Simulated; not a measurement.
Zr:
```xyz
3
Lattice="5.0427 0.0000 0.0000 -2.5213 4.3671 0.0000 0.0000 0.0000 3.1490" Properties=species:S:1:pos:R:3 pbc="T T T"
Zr     0.0000     0.0000     0.0000
Zr     2.5213     1.4557     1.5745
Zr     0.0000     2.9114     1.5745
```

Relaxed with PBE. Special points in fractions of this cell's reciprocal vectors: Γ (0.000, 0.000, 0.000); M (0.500, 0.000, 0.000); K (0.333, 0.333, 0.000); A (0.000, 0.000, 0.500); L (0.500, 0.000, 0.500); H (0.333, 0.333, 0.500).

Problem. List the band energies nearest the Fermi level at these points for the unnamed program at the PBE with spin–orbit coupling level (PAW).

Solution. In eV from the Fermi level; about four levels below and three above (degenerate sets whole), none deeper than 8.9 eV; points with the same levels are listed once.

```tsv
k	below	above
Γ	-0.45 -0.45 -0.22 -0.22	0.79 0.79 1.52 1.52
M	-0.52 -0.52 -0.03 -0.03	0.64 0.64 1.08 1.08
K	-0.49 -0.49 -0.09 -0.09	0.14 0.14 0.56 0.56
A	-1.89 -1.89 -1.42 -1.42	1.10 1.10 1.20 1.20
L	-0.82 -0.82 -0.53 -0.53	0.27 0.27 0.88 0.88
H	-1.09 -1.09 -1.07 -1.07	0.48 0.48 0.55 0.55
```

Space group P6/mmm. This is a known high-pressure phase of the composition, computed here at zero pressure and temperature. The PBE relaxation kept the symmetry of its start; whether a distortion lowers the energy is not shown. No spin polarisation was allowed.

Potentials: the earlier of the program's two PAW sets.
